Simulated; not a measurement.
The relaxed structure here is a generated cell of TiCo: the first start was made by placing the elements on the sites of a structure type, and the end was not matched to a known phase here, so it may be hypothetical. Known forms of TiCo include space group No. 221.

A relaxed cell of TiCo (P6₃/mmc (No. 194)), relaxed on a k-mesh at least as fine as the one used below. The numbers are results of PBE (plane waves to 420 eV, PAW, scalar-relativistic), not measurements. Γ-centred k-mesh 9×9×7 on the run's cell (coarser than for final values), Fermi–Dirac smearing 0.05 eV.

```
CELL_PARAMETERS angstrom
      4.05122     0.00000     0.00000
     -2.02561     3.50846     0.00000
      0.00000     0.00000     4.81409
ATOMIC_POSITIONS crystal
  Ti 0.66667 0.33333 0.25000
  Ti 0.33333 0.66667 0.75000
  Co 0.66667 0.33333 0.75000
  Co 0.33333 0.66667 0.25000
```

The atoms are displaced along an unstable phonon of this cell by (Å):

```json
[
 {"atom": "Ti1", "ux": "0.000", "uy": "0.000", "uz": "0.150"},
 {"atom": "Ti2", "ux": "0.000", "uy": "0.000", "uz": "-0.150"},
 {"atom": "Co3", "ux": "0.000", "uy": "0.000", "uz": "0.137"},
 {"atom": "Co4", "ux": "0.000", "uy": "0.000", "uz": "-0.137"}
]
```

Task: What forces (eV/Å) and pressure result?

Result: 
| atom | Fx | Fy | Fz |
|---|---|---|---|
| Ti1 | 0.00 | 0.00 | 0.38 |
| Ti2 | 0.00 | 0.00 | -0.38 |
| Co3 | 0.00 | 0.00 | 0.63 |
| Co4 | 0.00 | 0.00 | -0.63 |

Pressure -0.7 GPa.

Task: Estimate the energy cost of the displacement in the harmonic approximation and compare with the calculation.

Result: For a harmonic well ΔE = −½ Σ F·u = -0.143 eV a cell, or -36 meV/atom. The calculated energy relative to the undisplaced cell is -0.05 eV/atom, so the harmonic estimate holds well.

The undisplaced cell is probably no minimum: from this displacement the run went on to P-3m1 (No. 164), 0.19 eV/atom below it.

No spin polarisation in the result: the starting moments vanished. A magnetic state may lie lower.
